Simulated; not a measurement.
# How far is this Te2As3 from the hull?

All numbers below come from an electronic-structure code, DFT PBE, scalar-relativistic, plane waves, PAW. All cells share a 420 eV cutoff and Γ-centred k meshes spaced at most about 0.3 Å⁻¹ (about 0.25 or finer for metals, 2π included). No spin polarisation.

Energies over the elements count from the elements' standard structures at the same level, with no fitted energy shifts.

All energies are static (0 K, no zero-point motion). No dispersion correction is applied, so the spacing and binding between layers, chains or molecules are poorly described (Te3As2 C2/m). These runs have no spin–orbit coupling, which can matter for Te. In Te2As3 Pmmm an odd number of electrons in the primitive cell allows no gap without spin; a larger cell or a magnetic state could open one. The reference forms of As and Te are held partly by dispersion forces, which this level lacks.

The competitors are the elements and 3 reference phases of this chemical system (from databases or known types: Te3As2, TeAs, TeAs2), relaxed at the same level; other known phases may be missing.

The candidate was reached from: random cell.

```xyz
5
Lattice="5.1502 0.0000 0.0000 0.0000 5.4104 0.0000 0.0000 0.0000 7.9416" Properties=species:S:1:pos:R:3 pbc="T T T"
Te    0.0000    0.0000    3.9708
Te    2.5751    0.0000    0.0000
As    2.5751    0.0000    2.6210
As    2.5751    0.0000    5.3206
As    0.0000    2.7052    3.9708
```

Task: Is it stable, and against what?

Result: Not stable. Its formation energy is 0.806 eV/atom. The lowest competing mixture at this composition is this:

| phase | space group | source | share of atoms | ΔE_f (eV/atom) |
| --- | --- | --- | --- | --- |
| As | - | element | 0.3333 | -0.0010 |
| Te3As2 | C2/m (No. 12) | COD | 0.6667 | -0.016 |

The lowest database cell of As (-0.0010) lies slightly below the reference, hence the non-zero entry.

The mixture lies at -0.011 eV/atom, and the candidate lies 0.82 eV/atom above it. The candidate matches no cell in the subsets of the Crystallography Open Database and the Materials Project at hand. The margin is far too high for a likely synthesis.
